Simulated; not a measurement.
CaF$_{2}$ (fluorite)

```
CaF2
1.0
    0.00000     2.71023     2.71023
    2.71023     0.00000     2.71023
    2.71023     2.71023     0.00000
Ca F
1 2
Direct
  0.00000   0.00000   0.00000
  0.75000   0.75000   0.75000
  0.25000   0.25000   0.25000
```

The volume is varied about the relaxed value V₀ at fixed cell shape. Symmetry pins the atoms to their sites.

All values below come from PBEsol (plane waves to 420 eV, PAW, scalar-relativistic). k mesh 9×9×9 (Γ-centred), Fermi-Dirac smearing 0.05 eV. The energy includes the smearing's −TS. CaF2 was relaxed with its symmetry unable to fall. The relaxation of CaF2 began in Pca2_1 and ended in this group. ΔE is measured from the relaxed starting cell.

```tsv
V (Å³/atom)	ΔE (meV/atom)
11.945	43.6
12.210	26.8
12.475	14.5
12.741	6.2
13.006	1.5
13.272	0.0
13.537	1.4
13.803	5.3
14.068	11.6
14.333	19.8
14.599	30.0
```

Task: What is the fitted pressure derivative B₀′?

Result: 4.6.

Task: What bulk modulus B₀ follows from a third-order Birch-Murnaghan fit?

Result: 86.4 GPa. Check by three points about V = 13.272 Å³/atom, step 0.265: d²E/dV² ≈ (1.5 − 2·0.0 + 1.4) meV / 0.265² = 0.0412 eV/Å⁶, and V·d²E/dV² × 160.2 = 87.5 GPa.

(Under strain, the slope of the energy per volume gives the stress and its curvature an elastic modulus.)
